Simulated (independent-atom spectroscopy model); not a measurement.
## Electron backscattering and penetration of CsI₃

Material: CsI₃, density 4.493 g/cm³ (from a cell in the Crystallography Open Database). Monte Carlo simulation with 6000 electron tracks, free-atom Dirac elastic cross sections and the Joy-Luo stopping power; no straggling, secondaries or channelling.

Beam tilt 60° from the normal.

| beam (keV) | backscatter coefficient | mean exit energy / beam energy | depth holding 99 % of tracks (nm) | median deposition depth (nm) | radius holding 90 % of exits (nm) |
| --- | --- | --- | --- | --- | --- |
| 3 | 0.56 | 0.77 | 110 | 25 | 63 |
| 5 | 0.57 | 0.79 | 230 | 56 | 130 |
| 30 | 0.60 | 0.82 | 3900 | 1000 | 2100 |

Run: 1.2 s of CPU time on 1 thread of Intel(R) Xeon(R) Processor @ 2.60GHz (shared host), peak memory 0.87 GiB.
